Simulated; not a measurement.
## CmPt2 in the MgCu2-type structure

Method: PBE+U (U_eff = 4 eV on Cm 5f), scalar-relativistic; collinear spin; PAW, 420 eV, Γ-centred 6×6×6 mesh, 0.05 eV Gaussian smearing. The datasets are the program's generated set soft_2.

```yaml
crystal:
  lattice:
    - [0.00000, 3.88989, 3.88989]
    - [3.88989, 0.00000, 3.88989]
    - [3.88989, 3.88989, 0.00000]
  atoms:
    - { symbol: Cm, position: [0.75000, 0.75000, 0.75000] }
    - { symbol: Cm, position: [0.50000, 0.50000, 0.50000] }
    - { symbol: Pt, position: [0.12500, 0.12500, 0.12500] }
    - { symbol: Pt, position: [0.62500, 0.12500, 0.12500] }
    - { symbol: Pt, position: [0.12500, 0.62500, 0.12500] }
    - { symbol: Pt, position: [0.12500, 0.12500, 0.62500] }
```

The start was a prototype's sites filled with these elements; the Crystallography Open Database holds the compound in this structure.

Magnetic state: ferromagnetic, site spin moments Cm 6.98 μB.

The run above is the reference. The same cell was run again with other input settings; several of them aren't fit for production, so the rows show the settings' effect and aren't properties of the material.

```tsv
keys changed	outcome	ΔE (meV/atom)	P (GPa)	gap on the mesh (eV)	cell moment (μB)	largest force component (eV/Å)	SCF iterations	rough core-seconds	new warnings
none (reference)	converged	0.0	0.0	metal	14.34	0.000	–	–	–
scf.occupations.method: "gaussian" → "fermi_dirac"; scf.occupations.width: 0.05 → 0.005; kpoints.mp_grid.grid: [6, 6, 6] → [4, 4, 4]; scf.mixing.preconditioner: "ldos"	converged	-7.1	-0.2	metal	14.31	0.000	14	11	–
kpoints.mp_grid.grid: [6, 6, 6] → [2, 2, 2]; scf.algorithm: "density_mixing"	converged	106.3	0.2	metal	12.75	0.000	18	5	–
hamiltonian.dispersion: "d4"	converged	–	-7.1	metal	14.34	0.000	11	16	–
basis.ecutrho_ratio: 4 → 12; scf.occupations.method: "gaussian" → "fermi_dirac"; scf.occupations.width: 0.05 → 0.01; scf.n_extra_bands: 4	refused	–	–	–	–	–	0	0.13	–
hamiltonian.dispersion: "d3bj"; basis.xc_grid: 2; hamiltonian.pseudopotentials: {"kind": "nc"}	converged	–	-29.6	metal	13.81	0.000	14	16	cutoff below recommended
basis.ecutwfc: 420 → "40.4 Ry"; hamiltonian.xc: "pbe" → "pbesol"; scf.occupations.method: "gaussian" → "fermi_dirac"	converged	–	-7.2	metal	14.29	0.000	12	23	–
basis.xc_grid: 2	converged	0.0	0.0	metal	14.34	0.000	11	17	–
```

ΔE is the energy with the smearing extrapolated to zero. It is left out where the change alters the Hamiltonian or the spin treatment. The varied runs start from atomic densities (corrected by the program's trained start where that serves), with the default search for lower states unless a row changes it, while the reference went on from a saved state, so a magnet may end in another state whatever the setting.

- Message for «basis.ecutrho_ratio: 4 → 12; scf.occupations.method: "gaussian" → "fermi_dirac"; scf.occupations.width: 0.05 → 0.01; scf.n_extra_bands: 4»: inconsistent input (scf.n_extra_bands): n_bands = 58 cannot host the net starting moment |Σ_I m_I| = 14.0000 μB: with N_el = 108 the majority spin channel must hold (N_el + |M|)/2 = 61.0000 electrons at no more than one per band — at least 61 bands (58 bands cap the reachable moment at 2·n_bands − N_el = 8.0000 μB); …

Question: What happens with these changes: hamiltonian.xc: "pbe" → "pbesol"; kpoints.mp_grid.grid: [6, 6, 6] → [8, 8, 8]?

Answer: outcome converged, P (GPa) -7.3, gap on the mesh (eV) metal, cell moment (μB) 14.11, largest force component (eV/Å) 0.000, SCF iterations 12, rough core-seconds 24.

Other pseudopotential files need their own cutoff; where it is too low, pressure and moments show the cutoff and not the files.

The pair part of a dispersion correction pulls inward (a three-body part mostly pushes out), and in metals and ionic crystals with large ions it often overbinds.

1 further run (cut off, refused for memory, with changed atoms or starts, or in doubt) is left out.

Of the reference: Scalar-relativistic only: spin–orbit splittings of the heavy atoms' levels are missing. The run wasn't fully tested for a lower electronic state. Site moments are of spin, integrated over atomic spheres. The relaxed cell is 6 % larger in volume than the cell of this structure in the Crystallography Open Database (18.47 Å³/atom, 1973).
